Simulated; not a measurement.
Property card for BP

BP:
```yaml
crystal:
  lattice:
    - [5.53237, 0.00000, 0.00000]
    - [0.00000, 5.53237, 0.00000]
    - [0.00000, 0.00000, 3.18736]
  atoms:
    - { symbol: B, position: [0.17841, 0.17841, 0.00000] }
    - { symbol: B, position: [0.82159, 0.82159, 0.00000] }
    - { symbol: P, position: [0.81929, 0.18071, 0.00000] }
    - { symbol: P, position: [0.18071, 0.81929, 0.00000] }
    - { symbol: P, position: [0.68071, 0.68071, 0.50000] }
    - { symbol: P, position: [0.31929, 0.31929, 0.50000] }
    - { symbol: B, position: [0.32159, 0.67841, 0.50000] }
    - { symbol: B, position: [0.67841, 0.32159, 0.50000] }
```

Space group P4_2/mnm (No. 136); conventional cell a = b = 5.5324 Å, c = 3.1874 Å, α = β = γ = 90.00°.

Method: DFT-PBEsol with PAW potentials. Geometry: relaxed at this level of theory. Other levels are named where they apply.

Cell and energy:

Volume per atom: 12.19 Å³
Density: 2.84 g/cm³
Formation energy from the elements (no fitted shifts): -295 meV/atom

Electronic structure:

Band gap: 0.26 eV (indirect)
Valence-band maximum: at Γ
Conduction-band minimum: on the Γ–Z line, 59 % of the way from Γ (2 equivalent valleys)
Smallest direct gap on the standard path: 1.21 eV
Electron effective mass: 0.32, 0.32, 0.46 mₑ (principal values)
Hole effective mass, band 1 of 2 at the edge: 0.50 along x, 0.71 along z (mₑ)
Hole effective mass, band 2 of 2 at the edge: 0.23 along x, 0.71 along z (mₑ)
HSE06 gap on the PBEsol cell: 1.05 eV

Mechanics:

Bulk modulus (Birch–Murnaghan fit): 155 GPa
Pressure derivative B′: 3.7
Elastic constants (relaxed ions, GPa): C11 = 313, C12 = 86.6, C13 = 47.7, C33 = 414, C44 = 135, C66 = 79.5
Mechanical stability: stable (all eigenvalues of C positive)
Hill bulk and shear moduli: 156 and 123 GPa
Young's modulus: 292 GPa
Poisson's ratio: 0.19
Debye temperature from the elastic constants: 938 K

Dielectric response:

- Electronic dielectric constant ε∞ (DFPT): 9.33 (xx = yy), 8.39 (zz)
- Static dielectric constant ε0 (ions relaxed, cell fixed): 9.46 (xx = yy), 8.51 (zz)
- Born charges (a third of the trace): B -0.53, P +0.53 e

Phonons:

* **Highest zone-centre frequency (without LO–TO term)**: 25.78 THz
* **Zone-centre stability**: no imaginary mode at Γ
* **Dynamical stability on the path**: stable (no imaginary branch)
* **Zero-point energy**: 98.6 meV/atom
* **Vibrational entropy at 300 K**: 10.8 J/(K·mol of atoms)

The start of the workflow was typed in or built on a structure type; neither database checked (COD, Materials Project) lists it. It is not the phase usual at ambient conditions (space group No. 216). The PBEsol relaxation kept the symmetry of its start. The references are the lowest solids computed at this level, not always the standard phases.

Potentials: the earlier of the program's two PAW sets. The files were generated under PBE; for other functionals the program regenerates the frozen cores, and for LDA and PBEsol the local potential too.
